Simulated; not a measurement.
# Re: how the result moves with the method

The cell: Re in a typed cell, space group Fm-3m, 1 atom, 15.02 Å³ an atom.

```
Re
1.0
     0.00000    1.95814    1.95814
     1.95814    0.00000    1.95814
     1.95814    1.95814    0.00000
Re
1
Direct
  0.00000 0.00000 0.00000
```

Method: PBE, scalar-relativistic, point nuclei, basis target 0.25 meV an atom; all-electron LAPW (development build of 0.2). Sampling: 12×12×12 Γ-centred k-points, Fermi–Dirac smearing of 0.0612 eV. No spin polarisation. Atoms are numbered as listed.

(1) What stress does this run give?

(2) Switch to Dirac core shells (Re 2p 3d 3p), geometry and mesh held. What moves?

## Answers

(1) 
All forces vanish by symmetry or stay under 0.004 eV/Å.

Pressure -0.15 GPa; stress xx yy zz yz xz xy (GPa, compression positive): -0.15 -0.15 -0.15 0.00 0.00 0.00.

(2) The pressure goes from -0.15 to 0.00 GPa (+0.15).

Run times: of two timed runs behind this (PBE single point), the shorter took 12 s of wall time and the longer 14 s, on one thread (processor not recorded). The hosts were shared with other jobs.
